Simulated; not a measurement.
The elements of this relaxed trial crystal are hidden behind letters.

```
lattice vectors (Å)
   5.4364    0.0000    0.0000
  -2.7182    4.7081    0.0000
   0.0000    0.0000    3.8916
fractional positions
X 0.5000 0.5000 0.0000
X 0.0000 0.5000 0.0000
X 0.5000 0.0000 0.0000
Z 0.3333 0.6667 0.5000
Z 0.6667 0.3333 0.5000
```

All numbers below come from DFT PBE, scalar-relativistic, plane waves, PAW. Settings of the last relaxation (5-atom cell): 420 eV, 12×12×10 k points, Gaussian smearing of 0.10 eV, no spin polarisation.

```
Space group                                 : P6/mmm (No. 191)
Conventional cell                           : a = 5.436 Å, c = 3.892 Å
Volume per atom                             : 19.92 Å³
Density                                     : 4.72 g/cm³
Energy over the elements                    : +0.04 eV/atom
Gap on the 12×12×10 mesh of the 5-atom cell : 0 eV (a metal)
```

Energies are uncorrected and count from the elements' standard states at the same level.

Task: X is a p-block element of period 3 and Z is a d-block element of period 5. Which elements are they?

Result: X = Al, Z = Ru, so the formula is Al3Ru2. Density times volume gives a mean mass of 4.72 × 19.92/1.6605 = 56.6 u per atom, and this set has 56.6 u. Around Al lie 4 Ru at 2.50 Å and 4 Al at 2.72 Å; Ru has 6 Al at 2.50 Å and 3 Ru at 3.14 Å. 

Symmetry constrained the relaxation, so the result can be a saddle point. Another cell of Al3Ru2 relaxed alike, in I4/mmm (a Materials Project cell), lies 0.72 eV/atom lower, so this cell isn't the stable form at this level.

Wall time of the runs with 5 atoms in the input, where recorded: PBE single point (2 runs), 3.8 to 13 s each; PBE cell relaxation (3 runs), 57 s to 4.2 min each. They ran on one thread of Intel Xeon at 2.7 GHz. Launch command: `dft run input.yaml --threads 1 --pin off --max-ram 2560MiB --backend cpu --events-out ev --progress --plain --runs-dir out`. This isn't a like-for-like benchmark. The hosts were shared, and the program was a development build.
